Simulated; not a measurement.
AcSe₂ (fluorite structure)

Computed with an electronic-structure code (plane waves, PAW, 600 eV cutoff): PBE, scalar-relativistic, no spin polarisation, Γ-centred 8×8×8 mesh, 0.05 eV Gaussian smearing. The datasets are the program's generated set soft_2.

```
CELL_PARAMETERS angstrom
0.00000 3.67984 3.67984
3.67984 0.00000 3.67984
3.67984 3.67984 0.00000
ATOMIC_POSITIONS crystal
Ac 0.00000 0.00000 0.00000
Se 0.25000 0.25000 0.25000
Se 0.75000 0.75000 0.75000
```

This is a trial structure made by placing the elements on a prototype's sites, so it needn't be the stable form.

```yaml
Space_group: Fm-3m (No. 225)
Volume: 33.22 Å³/atom
Bader_charges: Ac 1.94; Se -0.97 e
Formation_energy_from_the_elements_0_K_uncorrected: -1.47 eV/atom
Bulk_modulus_Birch–Murnaghan: 47 GPa
Pressure_derivative_B0′: 4.1
```

Question: Estimate the band gap at this level of theory (PBE).

Answer: zero (metallic).

Question: Estimate the f electrons (orthogonalised atomic orbitals) at this level of theory (PBE).

Answer: Ac 0.50.

With 53 valence electrons in the calculation's cell and no magnetic order, the bands, two electrons each, can't all be full or empty: band theory demands a metal. A formal count (Ac³⁺, Se²⁻) falls 1 electron a formula unit short of closing the anions' shells, so the anion bands keep holes, which fits the metal found.

These numbers lack spin–orbit coupling. Spin polarisation wasn't tried.

Timing: 8 of the runs behind this (PBE single point; inputs of 3 atoms) took 5.3 to 27 s of wall time each (median 7.1 s), on 2 threads of Intel Xeon Platinum 8375C (Ice Lake). Launch command: `dft run input.yaml --threads 2 --pin off --max-ram 3072MiB --backend cpu --events-out ev --progress --plain --runs-dir out`. The hosts were shared, and the program was a development build.
